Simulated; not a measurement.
Property card for GaP

GaP:
```yaml
crystal:
  lattice:
    - [3.83294, 0.00000, 0.00000]
    - [-1.91647, 3.31942, 0.00000]
    - [0.00000, 0.00000, 6.31849]
  atoms:
    - { symbol: Ga, position: [0.66667, 0.33333, 0.50006] }
    - { symbol: Ga, position: [0.33333, 0.66667, 0.00006] }
    - { symbol: P, position: [0.66667, 0.33333, 0.87394] }
    - { symbol: P, position: [0.33333, 0.66667, 0.37394] }
```

Space group P6_3mc (No. 186), wurtzite; conventional cell a = b = 3.833 Å, c = 6.318 Å, α = β = 90.00°, γ = 120.00°.

Method: DFT-PBEsol with PAW potentials. Geometry: relaxed at this level of theory. Other levels are named where they apply.

### Cell and energy

```
Property                                                       Value
-----------------------------------------------------  -------------
Volume per atom                                             20.10 Å³
Density                                                   4.16 g/cm³
Formation energy from the elements (no fitted shifts)  -0.40 eV/atom
```

### Electronic structure

```
Item                                                                              Result
------------------------------------------------  --------------------------------------
Band gap                                                                1.29 eV (direct)
Valence-band maximum                                                                at Γ
Conduction-band minimum                                                             at Γ
Electron effective mass                            0.12, 0.12, 1.2 mₑ (principal values)
Electron effective mass with spin–orbit coupling   0.12, 0.12, 1.2 mₑ (principal values)
Hole effective mass, band 1 of 2 at the edge             0.94 along x, 0.89 along z (mₑ)
Hole effective mass, band 2 of 2 at the edge             0.10 along x, 0.89 along z (mₑ)
Hole effective mass with spin–orbit coupling      0.20, 0.20, 0.90 mₑ (principal values)
HSE06 gap on the PBEsol cell                                                     2.19 eV
Gap with spin–orbit coupling                                                     1.26 eV
```

### Mechanics

```
Item                                                                                                           Result
-----------------------------------------------------------  --------------------------------------------------------
Bulk modulus (Birch–Murnaghan fit)                                                                           84.5 GPa
Pressure derivative B′                                                                                            4.4
Elastic constants (relaxed ions, GPa)                        C11 = 161, C12 = 53.8, C13 = 36.0, C33 = 189, C44 = 42.6
Mechanical stability                                                           stable (all eigenvalues of C positive)
Hill bulk and shear moduli                                                                          84.8 and 52.4 GPa
Young's modulus                                                                                               130 GPa
Poisson's ratio                                                                                                  0.24
Debye temperature from the elastic constants                                                                    431 K
Piezoelectric stress constants (proper, relaxed ions, C/m²)                                               e33 = -0.18
```

### Dielectric response

```
Property                                                                     Result
--------------------------------------------------------  -------------------------
Electronic dielectric constant ε∞ (DFPT)                  10.2 (xx = yy), 10.7 (zz)
Static dielectric constant ε0 (ions relaxed, cell fixed)  12.0 (xx = yy), 12.8 (zz)
Born charges (a third of the trace)                             Ga +2.05, P -2.05 e
Largest static χ(2) component                                              150 pm/V
```

### Phonons

```
Property                                                                   Value
--------------------------------------------------  ----------------------------
Highest zone-centre frequency (without LO–TO term)                      366 cm⁻¹
Zone-centre stability                                     no imaginary mode at Γ
Dynamical stability on the path                     stable (no imaginary branch)
Zero-point energy                                                  45.5 meV/atom
Vibrational entropy at 300 K                             26.6 J/(K·mol of atoms)
```

The workflow started from a Materials Project entry (that database holds measured and hypothetical structures alike); the Crystallography Open Database copy checked does not list it. It is not the phase usual at ambient conditions (space group No. 216). Symmetry was held in the PBEsol relaxation. Signs of piezoelectric constants follow the polarity of the cell as given. The references are the lowest solids computed at this level, not always the standard phases. Spin–orbit coupling is left out wherever it is not named.

Potentials: the later of the program's two PAW sets.
